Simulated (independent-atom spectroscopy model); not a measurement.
Angle-resolved photoemission from 2.9 nm Sc on SiO₂

Model calculation of the angle-resolved photoelectron peak ratio of a uniform film on a substrate, with effective attenuation lengths from TPP-2M inelastic mean free paths (nominal band gaps) corrected for elastic scattering by the single-scattering albedo, Dirac-Hartree-Slater cross sections, magic-angle geometry in the dipole approximation. Angles are from the surface normal. Film Sc (2.78 g/cm³) on SiO₂ (2.2 g/cm³), photon energy 5414.7 eV, peaks Sc 1s (film) and Si 1s (substrate).

Attenuation lengths: 2.12 nm for the film peak in the film, 6.90 nm for the substrate peak in the film and 8.08 nm in the substrate.

The ratio is R = R∞·[1 − exp(−d/(L_f cos θ))]/exp(−d/(L_s cos θ)), with L_f and L_s the first two lengths and R∞ = 1.804 the ratio of the bulk signals, which holds the third.

```tsv
emission angle (°)	film/substrate ratio
0	2.05
10	2.08
20	2.16
30	2.33
40	2.60
45	2.80
50	3.06
55	3.41
```
